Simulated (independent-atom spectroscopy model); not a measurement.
## Mn₆Si₇Ni₁₆: ion backscattering

Material: Mn₆Si₇Ni₁₆, density 7.248 g/cm³ (from a DFT-relaxed cell). Calculated for a thin film: kinematic factor at the mean atomic weight, Rutherford cross section in the laboratory frame with L'Ecuyer screening, area = atoms × cross section. Energy loss, isotope splitting and nuclear resonances are left out, resolution is ideal, and atoms about as light as the ion give no peak.

Conditions: 1 MeV ⁴He ions, scattering angle 120°.

```
energy (keV)  assignment  relative intensity  kinematic factor  cross section (b/sr)
         650          Si                10.8            0.6500                  1.76
         803          Mn                29.9            0.8033                  5.68
         815          Ni               100.0            0.8147                  7.12
```

Question: How do the shares of the listed intensity compare with the atomic fractions?

Answer: Ni: 71.1 % of the intensity, 55.2 % of the atoms; Mn: 21.3 % of the intensity, 20.7 % of the atoms; Si: 7.7 % of the intensity, 24.1 % of the atoms. The Rutherford cross section grows roughly as Z².
